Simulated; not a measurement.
The relaxed structure here is a generated cell of NbP: the first start was made by placing the elements on the sites of a structure type, and the end was not matched to a known phase here, so it may be hypothetical.

One stationary structure of NbP. Space group Pm-3m (No. 221), CsCl type. Computed with r2SCAN (plane waves to 500 eV, PAW, scalar-relativistic).

Space group Pm-3m (No. 221); a = b = c = 3.108 Å, α = β = γ = 90.00°

```
atom  site  symmetry       x       y       z
----  ----  --------  ------  ------  ------
Nb      1a      m-3m  0.0000  0.0000  0.0000
P       1b      m-3m  0.5000  0.5000  0.5000
```

For NbP, the volume per atom comes out as 15.01 Å³ and the band gap comes out as zero (metallic). The density of states at the Fermi level is about 0.38 states/eV/atom (0.05 eV Fermi–Dirac broadening, 15×15×15 k-mesh) and the shortest distances is Nb–P 2.69 Å; P–P 3.11 Å; Nb–Nb 3.11 Å. The k-mesh is 15×15×15.

Band energies at high-symmetry points (eV from the Fermi level; labels of this space group; no spin-orbit coupling), from −5 eV up to 1.7 eV:

```json
[
 {"point": "Γ", "energies": "-3.48 -3.48 0.03 0.03 0.03"},
 {"point": "X", "energies": "-2.53 -2.53 -2.24"},
 {"point": "M", "energies": "-4.85 -4.85 -2.87 -0.13 -0.13 1.69"},
 {"point": "R", "energies": "–"}
]
```

No spin polarisation in the result.

The run could not lose the symmetry of its start: the end is stationary, and may be a saddle point rather than a minimum.

All atoms sit on sites fixed by symmetry, so only the cell could relax.
